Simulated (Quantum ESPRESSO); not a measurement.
Field gradients of Na₂SO₃ from a PBE PAW density (pw.x of a modified build of Quantum ESPRESSO, JTH datasets) with the all-electron reconstruction of Petrilli and co-workers. The input of pw.x:

```
&CONTROL
  calculation = 'scf'
  prefix = 'x'
  pseudo_dir = './pseudo'
  outdir = './out'
  tprnfor = .true.
/
&SYSTEM
  ibrav = 0
  nat = 12
  ntyp = 3
  ecutwfc = 60
  ecutrho = 240
  occupations = 'fixed'
  nbnd = 46
/
&ELECTRONS
  conv_thr = 1e-11
/
ATOMIC_SPECIES
Na 22.990 Na.GGA_PBE-JTH.UPF
S 32.060 S.GGA_PBE-JTH.UPF
O 15.999 O.GGA_PBE-JTH.UPF
CELL_PARAMETERS angstrom
    5.522759801245     0.000000000000     0.000000000000
   -2.761379900623     4.782850286878     0.000000000000
    0.000000000000     0.000000000000     6.199350000000
ATOMIC_POSITIONS crystal
Na     0.333333000000     0.666667000000     0.665880000000
Na     0.666666333333     0.333333666667     0.334120000000
Na    -0.000000333333     0.000000333333     0.500000000000
Na    -0.000000333333     0.000000333333     0.000000000000
S      0.333333000000     0.666667000000     0.164860000000
S      0.666666333333     0.333333666667     0.835140000000
O      0.738443000000     0.120767000000     0.734790000000
O      0.261556333333     0.879233666667     0.265210000000
O      0.879233000000     0.617677000000     0.734790000000
O      0.120766333333     0.382323666667     0.265210000000
O      0.382323000000     0.261557000000     0.734790000000
O      0.617676333333     0.738443666667     0.265210000000
K_POINTS automatic
5 5 4 0 0 0
```
The cell comes from the Materials Project (a computed structure). It is Na2SO3 in P-3; whether this form has been observed was not checked. Stability against distortions was not tested.

Vzz is the sum of three terms, each taken along its main axis: the smooth valence density, the ions (nucleus and frozen core) with the augmentation charges of all other spheres, and the all-electron minus smooth density in the atom's own sphere. The split hangs on the datasets.  Cores are frozen. Against all-electron runs on small test molecules, this scheme's |Vzz| missed by −3 % on S, −2 to +6 % on O. Na had no test against all-electron runs.

| site | smooth valence density | ions and other spheres | own sphere | Vzz (a.u.) |
|---|---|---|---|---|
| Na1 (atoms 1, 2) | 0.040 | -0.036 | … | … |
| Na3 (atom 4) | -0.076 | 0.073 | … | … |
| S (atoms 5, 6) | 0.104 | -0.291 | … | … |
| O (atoms 7, 8, 9, 10, 11, 12) | -0.267 | 0.587 | … | … |

Some entries are withheld; supply them.


- Na1 (atoms 1, 2), own sphere: 0.055
- Na1 (atoms 1, 2), Vzz (a.u.): 0.060
- Na3 (atom 4), own sphere: -0.039
- Na3 (atom 4), Vzz (a.u.): -0.041
- S (atoms 5, 6), own sphere: -1.804
- S (atoms 5, 6), Vzz (a.u.): -1.991
- O (atoms 7, 8, 9, 10, 11, 12), own sphere: 0.929
- O (atoms 7, 8, 9, 10, 11, 12), Vzz (a.u.): 1.248
